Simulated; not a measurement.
**What DFT gives for NbP**

```
Nb P
1.0
     0.00000    2.74449    2.74449
     2.74449    0.00000    2.74449
     2.74449    2.74449    0.00000
Nb P
1 1
Cartesian
  0.0000 0.0000 0.0000
  1.3722 1.3722 1.3722
```

Method: BLYP, no spin polarisation; PAW, plane waves to 420 eV, 11×11×11 Γ-centred mesh, methfessel-paxton occupations (width 0.1103 eV), atoms fixed.

Stress: The pressure is 11.6 GPa (compression positive), so with the atoms held at these fractions the cell would first expand.
Formation energy: -0.15 eV an atom against the elements' usual phases (free molecules for gases, crystals otherwise, with no correction for O₂ or N₂), so it is bound against them; other compounds may still compete. Relaxing would lower it.
Charges: Bader charges in e: Nb +1.21, P -1.21. In the mean Nb gives up most and P takes most.
Electronic structure: It is a metal, with about 1.9 states/eV a cell as the mean within 0.25 eV of the Fermi level, mostly Nb d (91 %).

Origin: a known structure type with other elements, at an estimated volume, so it need not be a known compound. Caveats: many states at the Fermi level without spin polarisation, so a magnetic state may lie lower; forces of this functional can be a tenth off on these datasets.

It took 21 s on 2 threads of Arm Neoverse N1, on a shared host, peak memory 0.36 GiB, starting from a saved density. The time holds forces, stress, Bader, DOS, bands, ELF.
